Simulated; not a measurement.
LaCl3:
```cif
data_Cl6La2
_chemical_formula_sum 'La2 Cl6'
_space_group_name_H-M_alt 'P63/m'
_space_group_IT_number 176
_space_group_name_Hall '-P 6c'
_cell_length_a 7.54763
_cell_length_b 7.54763
_cell_length_c 4.37909
_cell_angle_alpha 90.000
_cell_angle_beta 90.000
_cell_angle_gamma 120.000
loop_
_atom_site_label
_atom_site_type_symbol
_atom_site_symmetry_multiplicity
_atom_site_Wyckoff_symbol
_atom_site_fract_x
_atom_site_fract_y
_atom_site_fract_z
_atom_site_occupancy
La1 La 2 c 0.33333 0.66667 0.25000 1
Cl1 Cl 6 h 0.38970 0.30348 0.25000 1
```

Relaxed at zero pressure with r²SCAN in a plane-wave PAW code.

Problem. The volume is lowered by 3 % and shape and atoms relax at that volume. What pressure results, and how do the axes share the change?

Solution. 1.1 GPa; a -1.3 %, b -1.3 %, c -0.3 %; the energy rises by 3 meV/atom.

Problem. The gap sampled on the k-mesh is 4.35 eV before. And after?

Solution. 4.44 eV.

Problem. Give the new structure.

Solution. 
Space group P6₃/m (No. 176); a = b = 7.446 Å, c = 4.364 Å, α = β = 90.00°, γ = 120.00°

```csv
atom,site,symmetry,x,y,z
La,2c,-6..,0.3333,0.6667,0.2500
Cl,6h,m..,0.3857,0.2998,0.2500
```

The phase is kept; no other phase was compared at this pressure.

Space group P6_3/m. The workflow started from a Materials Project entry (that database holds measured and hypothetical structures alike); the Crystallography Open Database copy checked does not list it. Whether it is the stable phase at ambient conditions was not checked. Symmetry was held in the r²SCAN relaxation; its stability against distortions is not shown here. Scalar-relativistic: spin–orbit coupling is off unless named, which matters more the heavier the elements.

Potentials: the later of the program's two PAW sets.
